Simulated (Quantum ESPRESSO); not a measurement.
```yaml
crystal:
  lattice:
    - [2.32750, 1.34378, 4.94517]
    - [-2.32750, 1.34378, 4.94517]
    - [0.00000, -2.68757, 4.94517]
  atoms:
    - { symbol: Li, position: [0.00000, 0.00000, 0.00000] }
    - { symbol: Li, position: [0.50000, 0.50000, 0.50000] }
    - { symbol: N, position: [0.25000, 0.25000, 0.25000] }
    - { symbol: N, position: [0.75000, 0.75000, 0.75000] }
    - { symbol: O, position: [0.52023, 0.97977, 0.25000] }
    - { symbol: O, position: [0.47977, 0.02023, 0.75000] }
    - { symbol: O, position: [0.25000, 0.52023, 0.97977] }
    - { symbol: O, position: [0.75000, 0.47977, 0.02023] }
    - { symbol: O, position: [0.97977, 0.25000, 0.52023] }
    - { symbol: O, position: [0.02023, 0.75000, 0.47977] }
```
The geometry is a computed Materials Project entry, not a measured one. It is LiNO3 in R-3c; whether this form has been observed was not checked. Stability against distortions was not tested.

A lattice sum over point charges, one formal value an element (Li +1, N +5, O -2), with no Sternheimer factor, costs far less than a self-consistent run. Taken along the main axis of each site's self-consistent tensor, it gives:

```csv
site,"V along that axis, point charges (a.u.)"
"N (atoms 3, 4)",0.417
```

How do the values of the PAW reconstruction of the field gradient on a scalar-relativistic PBE ground state (a modified build of Quantum ESPRESSO, JTH datasets) compare?


```json
[
 {"site": "N", "Vzz, PAW (a.u.)": "-0.049", "PAW over point charges": "-0.1"}
]
```
Along that axis the sign differs on N.  Cores are frozen. Against all-electron runs on small test molecules, this scheme's |Vzz| missed by under 1 % on N, −2 to +6 % on O.
